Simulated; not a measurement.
This input for WC-type RaSe was spoiled on purpose:

```yaml
crystal:
  lattice:
    - [4.656318066133, 2.886735885739e-11, 0.0]
    - [-2.328159033091, 4.032489733357, 0.0]
    - [0.0, 0.0, 4.2488547518]
  atoms:
    - { symbol: Ra, position: [-3.700743415525e-17, 0.0, 0.0] }
    - { symbol: Se, position: [0.6666666666667, 0.3333333333333, 0.5] }
basis:
  ecutwfc: "400 K"
  ecutrho_ratio: 5
kpoints:
  mp_grid: { grid: [6, 6, 6] }
hamiltonian:
  xc: pbe
scf:
  occupations: { method: gaussian, width: 0.05 }
  max_iter: 60
output:
  forces: true
  stress: true
```

Launched as:
```sh
dft run input.yaml --threads 2 --pin off --max-ram 3072MiB --backend cpu --events-out ev --progress --plain --runs-dir out
```

Task: What is wrong with it?

Result: A cutoff in the wrong unit. Against the sound input: basis.ecutwfc: 600 → "400 K" (the cap on iterations is only a precaution).

What the program printed:

```
Error: inconsistent input (basis.ecutwfc, kpoints): the smallest per-k basis holds n_pw = 0 plane waves (k-point 1, counted from 0 among those solved) but the deck needs at least 19 band(s) per channel, and no run solves more bands than the smallest per-k basis has plane waves; raise basis.ecutwfc until the smallest per-k basis, which caps the automatic band count, holds at least 19 plane waves
```

The input was refused before any iteration. Cost: 0.07 s on 2 threads of AMD EPYC 7B13 (Zen 3) (shared host), peak memory 0.095 GiB. The run before the change (PBE, 600 eV, 6×6×6 mesh) gave:

```tsv
run	P (GPa)	gap on the mesh (eV)	cell moment (μB)	largest force component (eV/Å)
sound	0.0	1.70	–	0.000
```

This is a trial structure: the heavier alkaline earths' oxides and chalcogenides take the rock-salt structure.

Of that run: Semilocal functionals underestimate band gaps, commonly by a third or more.
